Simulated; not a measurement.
Given:

ZnS (zinc blende, space group No. 216), a = 5.3564 Å, b = 5.3564 Å, c = 5.3564 Å, α = 90.00°, β = 90.00°, γ = 90.00°; the cell used has 2 atoms.

This is the PBEsol-relaxed structure.

Problem. All from PBEsol (plane waves, PAW), unless another level is named. Predict the bulk modulus (Birch–Murnaghan fit).

Solution. 789 kbar.

Problem. Give the elastic constants (relaxed ions, GPa).

Solution. C11 = 107, C12 = 64.9, C44 = 48.5.

Space group F-43m (zinc blende). The PBEsol relaxation kept the symmetry of its start.

Potentials: the earlier of the program's two PAW sets. The files were generated under PBE; for other functionals the program regenerates the frozen cores, and for LDA and PBEsol the local potential too.
